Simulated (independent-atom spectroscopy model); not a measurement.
Calculated: angle-resolved photoelectron peak ratio of a uniform film on a substrate, with effective attenuation lengths from TPP-2M inelastic mean free paths (nominal band gaps) corrected for elastic scattering by the single-scattering albedo, Dirac-Hartree-Slater cross sections, magic-angle geometry in the dipole approximation. Angles are from the surface normal. Film CeO₂ (6.61 g/cm³) on SiC (3.21 g/cm³), photon energy 1486.7 eV, peaks Ce 3d5/2 (film) and C 1s (substrate).

Attenuation lengths: 0.988 nm for the film peak in the film, 1.72 nm for the substrate peak in the film and 2.32 nm in the substrate.

Q: The model is R = R∞·[1 − exp(−d/(L_f cos θ))]/exp(−d/(L_s cos θ)), with L_f and L_s the lengths of the film and substrate peaks in the film, and R∞ = 6.135 the ratio of the two bulk signals. How thick is the film?

| emission angle (°) | film/substrate ratio |
| --- | --- |
| 0 | 4.39 |
| 10 | 4.46 |
| 20 | 4.69 |
| 30 | 5.14 |
| 40 | 5.89 |
| 45 | 6.45 |
| 50 | 7.20 |
| 55 | 8.24 |

A: d = 0.66 nm. At normal emission 1 − exp(−d/L_f) = 0.487 and exp(−d/L_s) = 0.681, which gives R ≈ 4.39.
